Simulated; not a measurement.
Relaxed Mg2Ge (anti-fluorite):

```
CELL_PARAMETERS angstrom
      0.00000     3.21059     3.21059
      3.21059     0.00000     3.21059
      3.21059     3.21059     0.00000
ATOMIC_POSITIONS crystal
  Ge 0.00000 0.00000 0.00000
  Mg 0.25000 0.25000 0.25000
  Mg 0.75000 0.75000 0.75000
```

These are PBE (plane waves to 420 eV, PAW, scalar-relativistic) values and carry that method's errors. k mesh 7×7×7 (Γ-centred), Fermi-Dirac smearing 0.05 eV. As the smearing reaches across the gap at some points, energies and forces of such displacements shift with the k mesh and the smearing. Mg2Ge was relaxed with its symmetry unable to fall.

One atom of the cell was then moved (with its periodic images), all else fixed, and the forces (eV/Å) came out as:

```tsv
atom	Fx	Fy	Fz
Ge1	-2.889	-2.889	-2.691
Mg2	3.255	3.255	3.413
Mg3	-0.366	-0.366	-0.722
```

Q: Which atom was moved, and by which vector (Å)?

A: Mg2, by (-0.33, -0.33, -0.46), 0.65 Å in all.

(A displaced cell: forces are minus the slopes of the energy, force constants its curvatures, and phonons follow from these.)
